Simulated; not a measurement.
# Mg14SnBi — 119Sn Mössbauer parameters

Cell: a computed structure from the Materials Project (it need not be an observed phase).

Space group Amm2 (No. 38); a = 10.3556, b = 6.7117, c = 10.9354 Å.

| site | Wyckoff | site symmetry | x | y | z |
| --- | --- | --- | --- | --- | --- |
| Mg1 | 2a | mm2 | 0.0000 | 0.0000 | 0.1657 |
| Mg2 | 2a | mm2 | 0.0000 | 0.0000 | 0.6656 |
| Mg3 | 4e | m.. | 0.5000 | 0.7502 | 0.4159 |
| Mg4 | 4d | m.. | 0.0000 | 0.7500 | 0.4164 |
| Mg7 | 8f | 1 | 0.2473 | 0.7477 | 0.5831 |
| Mg11 | 4c | .m. | 0.2496 | 0.0000 | 0.3335 |
| Mg13 | 4c | .m. | 0.2468 | 0.0000 | 0.8348 |
| Sn | 2b | mm2 | 0.5000 | 0.0000 | 0.1674 |
| Bi | 2b | mm2 | 0.5000 | 0.0000 | 0.6678 |

One atom of each set is listed; the run and its k-mesh use a cell of 16 atoms with edges of 10.36, 6.42, 6.42 Å.

The numbers come from a DFT calculation (r2SCAN, plane waves and PAW, scalar-relativistic, 500 eV cutoff, Γ-centred 4×6×6 k-points, Fermi–Dirac smearing 0.05 eV).

Isomer shifts (against SnO₂) follow from the electron density at the nucleus, δ = α(ρ − ρ₀), with α = 0.093 mm s⁻¹ a₀³ and ρ₀ = 183072.84 a₀⁻³ from a line fitted to 8 measured compounds at this level of theory (rms miss 0.14 mm/s). ΔE_Q = ½eQV_zz(1 + η²/3)^½ with Q = -0.132 b for the 23.9 keV state.

(1) Where do the absorption lines lie?

Answers

(1) Sn (1 atom a cell): δ = 2.43, |ΔE_Q| = 1.12 mm/s, a doublet at 1.87 and 2.99 mm/s.

With no gap above 0.1 eV, as in a metal, the gradients can converge slowly in k. Without spin–orbit coupling the gradients at and beside Bi can be off by some per cent, at some sites by more. With these PAW files V_zz is typically within 2 to 3 % of all-electron values, but misses above 10 % occur on Sn.

Run time: a run of the calculation behind this (16 atoms in its input) took 2.9 min on one thread of Intel Xeon 6975P-C (Granite Rapids), with a peak memory of 2 GiB. Command: `dft run input.yaml --threads 1 --pin off --max-ram 2560MiB --backend cpu --events-out ev --progress --plain --runs-dir out`. The host was shared, and the program was a development build.
